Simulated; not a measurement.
IrC:
```
CELL_PARAMETERS angstrom
      0.00000     2.29000     2.29000
      2.29000     0.00000     2.29000
      2.29000     2.29000     0.00000
ATOMIC_POSITIONS crystal
  Ir 0.00000 0.00000 0.00000
  C  0.25000 0.25000 0.25000
```

Relaxed with PBEsol.

### Question
Which orbitals make up the states near the Fermi level in DFT-PBEsol with PAW potentials?

### Answer
Within 0.5 eV of the Fermi level: Ir 5d 53 %, C 2p 30 %, C 2s 5 %, outside the projected shells 7 %. Projections are on Löwdin-orthogonalised atomic valence shells; empty p or d shells of many metals are not among them.

### Question
Tabulate the density of states.

### Answer
States/eV per cell of 2 atoms, in 0.25 eV bins, energy from the Fermi level.

```tsv
E (eV)	total	Ir 5d	C 2p	C 2s
-7.85	0.68	0.32	0.30	0.00
-7.60	0.98	0.47	0.43	0.01
-7.35	1.62	0.79	0.69	0.02
-7.10	1.69	0.79	0.76	0.02
-6.85	1.61	0.75	0.75	0.02
-6.60	1.70	0.84	0.76	0.02
-6.35	3.18	1.76	1.31	0.02
-6.10	2.96	1.65	1.20	0.01
-5.85	2.04	1.10	0.85	0.00
-5.60	1.61	0.85	0.69	0.00
-5.35	1.28	0.67	0.56	0.00
-5.10	1.07	0.55	0.48	0.00
-4.85	0.91	0.45	0.42	0.00
-4.60	0.91	0.46	0.41	0.00
-4.35	1.28	0.68	0.54	0.01
-4.10	0.22	0.11	0.10	0.00
-3.85	0.07	0.06	0.01	0.00
-3.60	0.51	0.39	0.08	0.01
-3.35	1.08	0.80	0.18	0.03
-3.10	2.12	1.56	0.37	0.07
-2.85	2.13	1.83	0.22	0.02
-2.60	1.15	1.05	0.08	0.01
-2.35	1.44	1.35	0.06	0.00
-2.10	2.25	2.05	0.15	0.00
-1.85	3.90	3.63	0.19	0.01
-1.60	1.23	1.20	0.02	0.00
-1.35	0.12	0.12	0.00	0.00
-1.10	0.00	0.00	0.00	0.00
-0.85	0.91	0.61	0.13	0.07
-0.60	1.51	0.94	0.31	0.09
-0.35	0.94	0.54	0.24	0.06
-0.10	0.72	0.39	0.22	0.04
0.15	0.61	0.30	0.21	0.03
0.40	0.52	0.24	0.20	0.02
0.65	0.30	0.13	0.12	0.02
0.90	0.39	0.18	0.15	0.02
1.15	0.66	0.34	0.19	0.07
1.40	0.79	0.42	0.22	0.09
1.65	0.91	0.48	0.26	0.11
1.90	0.85	0.43	0.27	0.09
2.15	0.85	0.41	0.30	0.07
2.40	0.88	0.41	0.34	0.07
2.65	0.96	0.43	0.39	0.06
2.90	1.08	0.47	0.47	0.06
3.15	1.35	0.58	0.62	0.06
3.40	1.39	0.57	0.66	0.06
3.65	1.45	0.56	0.70	0.07
3.90	1.25	0.47	0.60	0.07
4.15	1.10	0.38	0.49	0.10
4.40	0.89	0.32	0.41	0.07
4.65	0.72	0.27	0.35	0.04
```

Space group F-43m (zinc blende). The start of the workflow was typed in or built on a structure type; neither database checked (COD, Materials Project) lists it. Its standing as an ambient phase is unchecked. The PBEsol relaxation kept the symmetry of its start; whether a distortion lowers the energy is not shown. No spin polarisation was allowed. Its formation energy is positive at this level, so the cell may be metastable or incomplete. Scalar-relativistic: spin–orbit coupling is off unless named, which matters more the heavier the elements.

Potentials: the earlier of the program's two PAW sets. The files were generated under PBE; for other functionals the program regenerates the frozen cores, and for LDA and PBEsol the local potential too.
